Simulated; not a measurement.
AlNi (rock salt, Fm-3m) at seven volumes, PBEsol (plane waves, PAW), scaled uniformly. One row is withheld.

```json
[
 {"V (Å³/atom)": "12.573", "P (GPa)": "?"},
 {"V (Å³/atom)": "12.988", "P (GPa)": "8.59"},
 {"V (Å³/atom)": "13.402", "P (GPa)": "3.96"},
 {"V (Å³/atom)": "13.817", "P (GPa)": "0.01"},
 {"V (Å³/atom)": "14.231", "P (GPa)": "-3.35"},
 {"V (Å³/atom)": "14.646", "P (GPa)": "-6.23"},
 {"V (Å³/atom)": "15.060", "P (GPa)": "-8.68"}
]
```

### Question
Fit the shown pressures and predict the withheld one.

### Answer
P = (3/2)B₀(x^(7/2) − x^(5/2))[1 + (3/4)(B′ − 4)(x − 1)] with x = (V₀/V)^(2/3). Least squares on the six rows gives V₀ = 13.818 Å³/atom, B₀ = 121 GPa, B′ = 4.30. At V = 12.573, x = 1.0650 and P = 14.00 GPa. The run itself gave 14.01 GPa.

The start of the workflow was typed in or built on a structure type; neither database checked (COD, Materials Project) lists it. It is not the phase usual at ambient conditions (space group No. 221). The cell was relaxed with PBEsol under the symmetry of its start. At this level the phase is mechanically unstable. The workflow began spin-polarised and lost its moments.

Potentials: the earlier of the program's two PAW sets. The files were generated under PBE; for other functionals the program regenerates the frozen cores, and for LDA and PBEsol the local potential too.
